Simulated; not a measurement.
P₂W in space group C2/m (No. 12; P on 4i, P on 4i, W on 4i), PBEsol (plane waves, PAW), all energies at zero smearing, with the estimated change up to a 700 eV cutoff added, with one set of potentials and settings (totals compare only within such a set). Cell of 6 atoms (4 P, 2 W): -23478.211 eV.

```tsv
element	reference phase	E (eV/atom)
P	Cmce, 4 atoms in the cell	-740.0363
W	Im-3m, 1 atoms in the cell	-10257.5790
```

Formation energy per atom, worked out: (-23478.211 − 4×(-740.0363) − 2×(-10257.5790))/6 = -0.485 eV/atom (-47 kJ per mol of atoms), at 0 K, without zero-point energy or fitted corrections.

The first step of the workflow began from a Materials Project structure, measured or hypothetical; the Crystallography Open Database files this formula in space group No. 12, but the cells were not matched. Whether it is the stable phase at ambient conditions was not checked. The cell was relaxed with PBEsol under the symmetry of its start; of distortions, only those at the zone centre were tested. The run is not spin-polarised. The references are the lowest solids computed at this level, not always the standard phases. Spin–orbit coupling is left out wherever it is not named.

Potentials: the earlier of the program's two PAW sets. The files were generated under PBE; for other functionals the program regenerates the frozen cores, and for LDA and PBEsol the local potential too.
